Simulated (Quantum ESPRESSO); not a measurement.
# How field gradients follow strain in Cs(BH)₆ (Fm-3)

```xyz
26
Lattice="0.0000 5.5997 5.5997 5.5997 0.0000 5.5997 5.5997 5.5997 0.0000" Properties=species:S:1:pos:R:3 pbc="T T T"
Cs     2.7998     2.7998     2.7998
Cs     8.3995     8.3995     8.3995
B      4.7128     1.4394     5.5997
B      6.4866     9.7600     5.5997
B      4.7128     9.7600     5.5997
B      6.4866     1.4394     5.5997
B      5.5997     4.7128     1.4394
B      5.5997     6.4866     9.7600
B      5.5997     4.7128     9.7600
B      5.5997     6.4866     1.4394
B      1.4394     5.5997     4.7128
B      9.7600     5.5997     6.4866
B      9.7600     5.5997     4.7128
B      1.4394     5.5997     6.4866
H      7.1082     2.4697     5.5997
H      4.0912     8.7296     5.5997
H      7.1082     8.7296     5.5997
H      4.0912     2.4697     5.5997
H      5.5997     7.1082     2.4697
H      5.5997     4.0912     8.7296
H      5.5997     7.1082     8.7296
H      5.5997     4.0912     2.4697
H      2.4697     5.5997     7.1082
H      8.7296     5.5997     4.0912
H      8.7296     5.5997     7.1082
H      2.4697     5.5997     4.0912
```
The cell was made here from a computed Materials Project entry: atoms relaxed in the unchanged cell (PBE without dispersion, pw.x of a modified build of Quantum ESPRESSO, symmetry kept). The parent is Cs(BH)6 in Fm-3; whether this form has been observed was not checked. Stability against distortions was not tested.

The last row's change in full: strained by +2 % along the cube axis and by -1 % across it, atoms relaxed (PBE, pw.x of Quantum ESPRESSO); the other rows go along the same path.

Method: field gradients by PBE PAW (JTH datasets; density from pw.x of Quantum ESPRESSO, gradients reconstructed from it by a script), 30 Ha, k-mesh 4×4×4 through Γ. Values are those of the named site's first atom. Cores are frozen. Against all-electron runs on small test molecules, this scheme's |Vzz| missed by +19 % on B, −3 to +1 % on H. Cs had no test against all-electron runs. Spin–orbit coupling is left out, a limit on Cs. Static lattice: thermal averaging is not included.

Unchanged cell: Vzz Cs (a.u.) = 0.000, Vzz B3 (a.u.) = -0.093.

Question: How do these values move along the path (axial strain (%): -2, +2)?

Answer: 
```
axial strain (%)  Vzz Cs (a.u.)  Vzz B3 (a.u.)
----------------  -------------  -------------
-2                        0.009         -0.090
0                         0.000         -0.093
+2                       -0.013         -0.096
```

As single numbers, gradients under 0.02 a.u. lie near what cutoff and mesh leave (some 0.003 a.u. in our sweeps); these rows share cutoff and mesh counts, so their differences are steadier.
